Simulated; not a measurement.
CuI:
```
CuI
1.0
    3.59366    -3.63347     0.00000
    3.59366     3.63347     0.00000
    0.00000     0.00000     4.31211
Cu I
2 2
Direct
  0.41756   0.58244   0.75000
  0.58244   0.41756   0.25000
  0.77505   0.22495   0.75000
  0.22495   0.77505   0.25000
```

Relaxed with r²SCAN+D4. Special points in fractions of this cell's reciprocal vectors: Γ (0.000, 0.000, 0.000); Y (-0.500, 0.500, 0.000); C0 (-0.495, 0.505, 0.000); Σ0 (0.495, 0.495, 0.000); Z (0.000, 0.000, 0.500); A0 (0.495, 0.495, 0.500); E0 (-0.495, 0.505, 0.500); T (-0.500, 0.500, 0.500); S (0.000, 0.500, 0.000); R (0.000, 0.500, 0.500).

Problem. List the band energies nearest the valence-band maximum at these points for r²SCAN+D4 in a plane-wave PAW code.

Solution. In eV from the valence-band maximum; about four levels below and three above (degenerate sets whole), none deeper than 8.9 eV; points with the same levels are listed once.

| k | below | above |
|---|---|---|
| Γ | -1.89 -1.57 -0.95 0.00 | 1.37 1.83 2.57 |
| Y | -1.86 -1.19 -0.78 -0.25 | 1.92 3.11 4.35 |
| Z | -1.88 -1.88 -1.74 -1.74 | 4.05 4.05 4.12 4.12 |
| A0 | -1.85 -1.85 -1.71 -1.71 | 4.40 4.40 5.16 5.16 |
| S | -1.87 -1.44 -1.38 -0.47 | 2.99 3.37 3.96 |
| R | -1.89 -1.89 -1.41 -1.41 | 2.40 2.40 3.75 3.75 |

Space group Cmcm. The first step of the workflow began from a Materials Project structure, measured or hypothetical; the Crystallography Open Database copy checked does not list it. It is not the phase usual at ambient conditions (space group No. 216). The cell was relaxed with r²SCAN+D4 under the symmetry of its start; its stability against distortions is not shown here. The run is not spin-polarised. Spin–orbit coupling is left out wherever it is not named.

Potentials: the later of the program's two PAW sets.
